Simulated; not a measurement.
YSiO (P4/nmm) was relaxed and computed twice (plane waves, PAW), once with PBE and once with PBEsol.

```csv
,run 1,run 2
cell,"a = b = 3.3489 Å, c = 7.9688 Å, α = β = γ = 90.00°","a = 3.383 Å, b = 3.383 Å, c = 8.060 Å, α = 90.00°, β = 90.00°, γ = 90.00°"
ΔH_f (eV/atom),-2.09,-2.01
B₀ by P(V) fit (GPa),131,122
```

Task: Which run used which functional?

Result: Run 1 is PBEsol, run 2 is PBE.

Typed or built starts, not in the databases checked: YSiO, P4/nmm (Y on 2c, Si on 2a, O on 2c). All cells were relaxed under the symmetry of their starts (and spin orders); stability against distortions was not tested throughout. Named crystals with no word on spin ran without spin polarisation. Spin–orbit coupling is left out wherever it is not named.

Potentials: the earlier of the program's two PAW sets. The files were generated under PBE; for other functionals the program regenerates the frozen cores, and for LDA and PBEsol the local potential too.

The program is a plane-wave DFT code.

Formation energies count from the lowest solids of the elements computed at the same level, not from gases.
